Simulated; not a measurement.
TiPbO$_{3}$ (cubic perovskite)

```yaml
crystal:
  lattice:
    - [3.91924, 0.00000, 0.00000]
    - [0.00000, 3.91924, 0.00000]
    - [0.00000, 0.00000, 3.91924]
  atoms:
    - { symbol: Pb, position: [0.00000, 0.00000, 0.00000] }
    - { symbol: Ti, position: [0.50000, 0.50000, 0.50000] }
    - { symbol: O, position: [0.00000, 0.50000, 0.50000] }
    - { symbol: O, position: [0.50000, 0.50000, 0.00000] }
    - { symbol: O, position: [0.50000, 0.00000, 0.50000] }
```

This relaxed cell (volume V₀) is scaled evenly in all directions, its shape held. Symmetry pins the atoms to their sites.

Calculation: PBEsol (plane waves to 420 eV, PAW, scalar-relativistic). k mesh 9×9×9 (Γ-centred), Fermi-Dirac smearing 0.05 eV. The energy includes the smearing's −TS. Compression counts positive. Spin-orbit coupling is left out, though Pb is heavy. This is a high-temperature form of TiPbO3. TiPbO3 is run without spin polarisation. TiPbO3 was relaxed with its symmetry unable to fall. ΔE is measured from the relaxed starting cell.

```json
[
 {"V (Å³/atom)": "10.836", "ΔE (meV/atom)": "86.7"},
 {"V (Å³/atom)": "11.137", "ΔE (meV/atom)": "46.5"},
 {"V (Å³/atom)": "11.438", "ΔE (meV/atom)": "19.7"},
 {"V (Å³/atom)": "11.739", "ΔE (meV/atom)": "4.7"},
 {"V (Å³/atom)": "12.040", "ΔE (meV/atom)": "0.0"},
 {"V (Å³/atom)": "12.341", "ΔE (meV/atom)": "withheld"},
 {"V (Å³/atom)": "12.642", "ΔE (meV/atom)": "16.4"},
 {"V (Å³/atom)": "12.943", "ΔE (meV/atom)": "35.3"},
 {"V (Å³/atom)": "13.244", "ΔE (meV/atom)": "60.1"}
]
```

Q: Fit a third-order Birch-Murnaghan form (E₀, V₀, B₀, B₀′ free) to the given rows and predict ΔE at V = 12.341.

A: Least squares on the 8 given rows: ΔE = E₀ + (9V₀B₀/16)·y²·[2 + (B₀′ − 4)y], y = (V₀/V)^(2/3) − 1, with V₀ = 12.040 Å³/atom, B₀ = 190.4 GPa (160.2 GPa = 1 eV/Å³; the term in eV is multiplied by 1000), B₀′ = 4.46, E₀ = 0.03 meV/atom; root-mean-square residual 0.05 meV/atom. At 12.341 the fit gives 4.3 meV/atom; the calculation gives 4.3 meV/atom, the same to the digits shown. For the pressure the fit gives -4.4 GPa against the computed -4.5 GPa.

(Under strain, the slope of the energy per volume gives the stress and its curvature an elastic modulus.)
